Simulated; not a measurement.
An input:

Input:
```yaml
crystal:
  lattice:
    - [6.845365584, 0.0, 0.0]
    - [-3.422682792, 5.9282604939, 0.0]
    - [0.0, 0.0, 6.7193460824]
  atoms:
    - { symbol: C, position: [0.5399956076, 0.6665788305, 0.75] }
    - { symbol: C, position: [0.744816881, 0.6667313379, 0.75] }
    - { symbol: C, position: [0.5399956076, 0.8734167771, 0.75] }
    - { symbol: C, position: [0.744816881, 0.0780855431, 0.75] }
    - { symbol: C, position: [0.3334211695, 0.8734167771, 0.75] }
    - { symbol: C, position: [0.3332686621, 0.0780855431, 0.75] }
    - { symbol: C, position: [0.1265832229, 0.6665788305, 0.75] }
    - { symbol: C, position: [0.9219144569, 0.6667313379, 0.75] }
    - { symbol: C, position: [0.1265832229, 0.4600043924, 0.75] }
    - { symbol: C, position: [0.9219144569, 0.255183119, 0.75] }
    - { symbol: C, position: [0.3334211695, 0.4600043924, 0.75] }
    - { symbol: C, position: [0.3332686621, 0.255183119, 0.75] }
    - { symbol: C, position: [0.8734167771, 0.3334211695, 0.25] }
    - { symbol: C, position: [0.0780855431, 0.3332686621, 0.25] }
    - { symbol: C, position: [0.8734167771, 0.5399956076, 0.25] }
    - { symbol: C, position: [0.0780855431, 0.744816881, 0.25] }
    - { symbol: C, position: [0.6665788305, 0.5399956076, 0.25] }
    - { symbol: C, position: [0.6667313379, 0.744816881, 0.25] }
    - { symbol: C, position: [0.4600043924, 0.3334211695, 0.25] }
    - { symbol: C, position: [0.255183119, 0.3332686621, 0.25] }
    - { symbol: C, position: [0.4600043924, 0.1265832229, 0.25] }
    - { symbol: C, position: [0.255183119, 0.9219144569, 0.25] }
    - { symbol: C, position: [0.6665788305, 0.1265832229, 0.25] }
    - { symbol: C, position: [0.6667313379, 0.9219144569, 0.25] }
kpoints:
  mp_grid: { grid: [5, 5, 4] }
  band_path:
    path:
      - [[0.0, 0.0, 0.0], [0.5, 0.0, 0.0], [0.3333333333, 0.3333333333, 0.0], [0.0, 0.0, 0.0], [0.0, 0.0, 0.5], [0.5, 0.0, 0.5], [0.3333333333, 0.3333333333, 0.5], [0.0, 0.0, 0.5]]  # Γ-M-K-Γ-A-L-H-A
      - [[0.5, 0.0, 0.5], [0.5, 0.0, 0.0]]  # L-M
      - [[0.3333333333, 0.3333333333, 0.5], [0.3333333333, 0.3333333333, 0.0]]  # H-K
      - [VBM, CBM]
    npoints: 7
hamiltonian:
  xc: r2scan
  dispersion: d4
  pseudopotentials: { kind: paw }
scf:
  n_extra_bands: 40
  convergence: { dr2_threshold: 0.0000000001 }
  occupations: { method: fixed }
checkpoint: { write: static.run }
output:
  forces: true
  stress: true
  eigenvalues: true
  cutoff_correction: 700 eV
  dos:
    e_range: [-15.0, 12.0]
    de: 0.05
    nscf_kmesh: { grid: [7, 7, 6] }
    projected: { site_lists: { cell: [C] } }
```

Q: How many symmetry operations and irreducible k-points will the run report?

A: 24 operations, 15 of 100 k-points.

Q: With a cutoff of 500 eV, how many plane waves at Γ?

A: 6961.

It took about 5 core-minutes (a rough figure) on shared server cores.

Space group P6_3/mmc. The start of the workflow was typed in or built on a structure type. Its sites differ from those of the usual phase in this space group: another stacking or structure type. The cell was relaxed with r²SCAN+D4 under the symmetry of its start; whether a distortion lowers the energy is not shown.

Potentials: the later of the program's two PAW sets.

The program is a plane-wave DFT code.
